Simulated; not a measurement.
NaHgH2: competing structures

Theory: DFT PBE, scalar-relativistic, plane waves, PAW. All cells share a 420 eV cutoff and Γ-centred k meshes spaced at most about 0.3 Å⁻¹ (about 0.25 or finer for metals, 2π included). No spin polarisation.

The zero of energy is the elements' standard structures at the same level (H₂ as a molecule); no fitted shifts are applied. The references include crystalline Hg.

All energies are static (0 K, no zero-point motion). The comparison covers the computed candidates alone. Spin–orbit coupling, which can matter for Hg, is left out. With hydrogen, zero-point motion can shift formation energies by some tens of meV/atom.

Invented guesses were relaxed alike, and ends that match in structure were merged. ΔE counts from the first row. Coordination counts H atoms around Hg and Na (those within 1.25 times the shortest such distance or 1.15 times the sum of covalent radii; a plus sign parts nearer from farther groups; the shortest distance is added where it is long for a bond). The ends were matched against large subsets of the Crystallography Open Database and the Materials Project, so a missing match doesn't prove that a structure is unreported.

| # | reached from | type and space group | atoms | Å³/atom | coordination | ΔE (meV/atom) | gap on mesh (eV) | in databases |
| --- | --- | --- | --- | --- | --- | --- | --- | --- |
| 1 | ordered mixture on the cation sites of caesium chloride | P4/mmm (No. 123) | 4 | 21.1 | Na 8, Hg 8+8 from 3.7 Å | 0 | 0.00 | no match |
| 2 | ordered mixture on the cation sites of rock salt | P4/mmm (No. 123) | 4 | 14.7 | Na 2, Hg 2 | 46 | 0.00 | no match |
| 3 | RbAgO2 type (Pmmm) | Pmmm (No. 47) | 4 | 14.8 | Na 8, Hg 4 | 118 | 0.00 | no match |

The lowest: Space group P4/mmm (No. 123), tetragonal, a = 3.704 Å, c = 6.142 Å. Na has 8 H at 2.65 Å and 2 Hg at 3.07 Å; Hg is surrounded by 2 Na at 3.07 Å; H is surrounded by 1 H at 0.77 Å and 4 Na at 2.65 Å. Its energy over the elements is +0.13 eV/atom. The separate elements lie lower, so it is unstable against them. An observed structure of this formula, if there is one, may be missing.

Space group P4/mmm (No. 123). a = 3.704 Å, b = 3.704 Å, c = 6.142 Å, α = 90.00°, β = 90.00°, γ = 90.00°
```
atom  site  symmetry       x       y       z
  Na    1b     4/mmm  0.0000  0.0000  0.5000
  Hg    1a     4/mmm  0.0000  0.0000  0.0000
   H    2h       4mm  0.5000  0.5000  0.4370
```

The second: Space group P4/mmm (No. 123), tetragonal, a = 3.738 Å, c = 4.215 Å. Around Na lie 2 H at 2.11 Å and 4 H at 2.64 Å; Hg has 2 H at 2.11 Å and 4 H at 2.64 Å; H on its first site has 2 Na at 2.11 Å and 4 Hg at 2.64 Å; H on its second site has 2 Hg at 2.11 Å and 4 Na at 2.64 Å. Counting H atoms around Hg and Na, the first has Na 8, Hg 8+8 from 3.7 Å and the second has Na 2, Hg 2. The first holds H–H pairs as short as in free H₂ molecules (shortest 0.77 Å); in the second the shortest H–H distance is 3.38 Å. Cells relaxed within their symmetry can be saddle points. Some candidate types were left out of the draw beforehand, so a known form may be missing.
